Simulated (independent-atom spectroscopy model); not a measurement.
Simulated for a thin foil from relativistic binary-encounter-Bethe cross sections with tabulated yields, Coster-Kronig feeding and branching; no absorption or detector response. Only a fixed set of main lines is modelled (Kα, Kβ; from Sc Lℓ, Lη, Lα, Lβ1-4,6,15, Lγ1-3; from Gd Mα and Mβ, which are rough), and Siegbahn partners within 80 eV are merged at their weighted mean. Lines under 0.5 % are left out. Conditions: 200 keV beam, spectrum up to 40 keV.

Q: Which composition gives this spectrum?

| energy (keV) | relative intensity |
| --- | --- |
| 0.811 | 3.7 |
| 0.831 | 0.87 |
| 0.929 | 59.7 |
| 0.949 | 15.3 |
| 1.022 | 3.0 |
| 1.487 | 48.8 |
| 1.522 | 100.0 |
| 1.554 | 0.65 |
| 1.570 | 25.9 |
| 6.545 | 2.7 |
| 7.411 | 59.9 |
| 7.580 | 0.67 |
| 8.041 | 57.0 |
| 8.313 | 4.9 |
| 8.402 | 25.1 |
| 8.456 | 0.63 |
| 8.537 | 6.5 |
| 8.757 | 10.2 |
| 8.905 | 7.6 |
| 9.780 | 4.5 |
| 10.121 | 2.8 |

In this model the signal per atom, relative to the largest, is 0.597 for the peak at 0.929, 0.488 for the peak at 1.487, 1.00 for the peak at 1.522.

A. Yb₆Al₇Cu₁₆
B. YbAl₈Cu₄
C. YbAl₂Cu
D. YbAlCu

A: D. Assignments: 0.811 Cu Lℓ, 0.831 Cu Lη, 0.929 Cu Lα1,2, 0.949 Cu Lβ1, 1.022 Cu Lβ3,4, 1.487 Al Kα1,2, 1.522 Yb Mα1,2, 1.554 Al Kβ1,3, 1.570 Yb Mβ, 6.545 Yb Lℓ, 7.411 Yb Lα1,2, 7.580 Yb Lη, 8.041 Cu Kα1,2, 8.313 Yb Lβ4, 8.402 Yb Lβ1, 8.456 Yb Lβ6, 8.537 Yb Lβ3, 8.757 Yb Lβ2,15, 8.905 Cu Kβ1,3, 9.780 Yb Lγ1, 10.121 Yb Lγ2,3. Intensity over signal per atom gives Cu 59.7/0.597 ≈ 100, Al 48.8/0.488 ≈ 100, Yb 100.0/1.00 ≈ 100, in the ratio 1 : 1 : 1.
